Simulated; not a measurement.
## Zone-centre modes in K2RbScF6

Method: DFT PBE, scalar-relativistic, plane waves, PAW. Cutoff 420 eV, Γ-centred 4×4×4 k-points, Gaussian smearing of 0.05 eV. No spin polarisation.

The starting cell (relaxed at this level; it needn't be the usual structure):

```yaml
crystal:
  lattice:
    - [0.00000, 4.66806, 4.66806]
    - [4.66806, 0.00000, 4.66806]
    - [4.66806, 4.66806, 0.00000]
  atoms:
    - { symbol: K, position: [0.75000, 0.75000, 0.75000] }
    - { symbol: K, position: [0.25000, 0.25000, 0.25000] }
    - { symbol: Rb, position: [0.50000, 0.50000, 0.50000] }
    - { symbol: Sc, position: [0.00000, 0.00000, 0.00000] }
    - { symbol: F, position: [0.78292, 0.21708, 0.21708] }
    - { symbol: F, position: [0.21708, 0.21708, 0.78292] }
    - { symbol: F, position: [0.21708, 0.78292, 0.78292] }
    - { symbol: F, position: [0.21708, 0.78292, 0.21708] }
    - { symbol: F, position: [0.78292, 0.21708, 0.78292] }
    - { symbol: F, position: [0.78292, 0.78292, 0.21708] }
```

Harmonic modes by finite displacements of 0.02 Å, without the LO–TO term.

(1) At this geometry, is the structure stable against these modes?

(2) List the wavenumbers in cm⁻¹.

Results:

(1) No: 9 modes are unstable, the strongest at 103i cm⁻¹.

(2) 103i, 103i, 103i, 65i, 65i, 65i, 40i, 40i, 40i, 0, 0, 0, 65, 65, 65, 122, 122, 122, 211, 211, 211, 250, 250, 250, 392, 392, 449, 449, 449, 507.

Cost: 1 run of about 0.97 core-minutes, on Arm Neoverse V2 (shared hosts).